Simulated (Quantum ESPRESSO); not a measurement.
# PN$_{3}$ (changed cell): field gradients at the nuclei

```
N3P
1.0
    4.43496     0.00000     0.00000
   -2.21748     3.84078     0.00000
    0.00000     0.00000     7.12512
P N
1 3
Direct
  0.33333   0.66667   0.32858
  0.66667   0.33333   0.69923
  0.66667   0.33333   0.85399
  0.33333   0.66667   0.11820
```
The cell was made here from a computed Materials Project entry: one of 4 N replaced by P, cell and atoms relaxed (PBE without dispersion, pw.x of a modified build of Quantum ESPRESSO, symmetry kept). The parent is N2 in P6₃/mmc; whether this form has been observed was not checked. The swapped cell is a model, not a known phase. Stability against distortions was not tested.

Computed: field gradients by a PBE PAW density (pw.x of Quantum ESPRESSO, JTH datasets) with the all-electron reconstruction of Petrilli and co-workers, 25 Ha, k-mesh 6×6×3 through Γ.

```
site         site symmetry  Vzz (a.u.)   η_Q  ∣C_Q∣ (MHz)
-----------  -------------  ----------  ----  -----------
P (atom 1)              3m      -1.740  0.00            –
N1 (atom 2)             3m      -1.126  0.00   5.40 (¹⁴N)
N2 (atom 3)             3m      -1.267  0.00   6.07 (¹⁴N)
N3 (atom 4)             3m      -1.130  0.00   5.42 (¹⁴N)
```

Quadrupole moments taken as inputs (sizes, barn, from the tables of PySCF and pymatgen): ¹⁴N 0.0204.

Principal values are ordered |Vxx| ≤ |Vyy| ≤ |Vzz|, η = (Vxx − Vyy)/Vzz, and C_Q = eQVzz/h is given by its size. Cores are frozen. Against all-electron runs on small test molecules, this scheme's |Vzz| missed by under 1 % on N. P had no test against all-electron runs.
